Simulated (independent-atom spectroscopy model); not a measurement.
Simulated: angle-resolved photoelectron peak ratio of a uniform film on a substrate, with effective attenuation lengths from TPP-2M inelastic mean free paths (nominal band gaps) corrected for elastic scattering by the single-scattering albedo, Dirac-Hartree-Slater cross sections, magic-angle geometry in the dipole approximation. Angles are from the surface normal. Film ZnSe (4.8 g/cm³) on SiC (3.21 g/cm³), photon energy 1486.7 eV, peaks Zn 2p3/2 (film) and C 1s (substrate).

Attenuation lengths: 0.913 nm for the film peak in the film, 1.96 nm for the substrate peak in the film and 2.32 nm in the substrate.

Question: The model is R = R∞·[1 − exp(−d/(L_f cos θ))]/exp(−d/(L_s cos θ)), with L_f and L_s the lengths of the film and substrate peaks in the film, and R∞ = 3.121 the ratio of the two bulk signals. How thick is the film?

| emission angle (°) | film/substrate ratio |
| --- | --- |
| 0 | 26.4 |
| 10 | 27.3 |
| 20 | 30.4 |
| 30 | 37.0 |
| 40 | 51.2 |
| 45 | 64.7 |
| 50 | 87.8 |
| 55 | 131 |

Answer: d = 4.2 nm. At normal emission 1 − exp(−d/L_f) = 0.990 and exp(−d/L_s) = 0.117, which gives R ≈ 26.4.
